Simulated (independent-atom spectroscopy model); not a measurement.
Model calculation of the angle-resolved photoelectron peak ratio of a uniform film on a substrate, with effective attenuation lengths from TPP-2M inelastic mean free paths (nominal band gaps) corrected for elastic scattering by the single-scattering albedo, Dirac-Hartree-Slater cross sections, magic-angle geometry in the dipole approximation. Angles are from the surface normal. Film BN (1.98 g/cm³) on Si (2.33 g/cm³), photon energy 5414.7 eV, peaks N 1s (film) and Si 1s (substrate).

Attenuation lengths: 10.5 nm for the film peak in the film, 7.89 nm for the substrate peak in the film and 6.42 nm in the substrate.

Q: The model is R = R∞·[1 − exp(−d/(L_f cos θ))]/exp(−d/(L_s cos θ)), with L_f and L_s the lengths of the film and substrate peaks in the film, and R∞ = 0.09936 the ratio of the two bulk signals. How thick is the film?

```tsv
emission angle (°)	film/substrate ratio
0	0.128
10	0.131
20	0.142
30	0.163
40	0.203
45	0.236
50	0.284
55	0.360
```

A: d = 7.4 nm. At normal emission 1 − exp(−d/L_f) = 0.504 and exp(−d/L_s) = 0.391, which gives R ≈ 0.128.
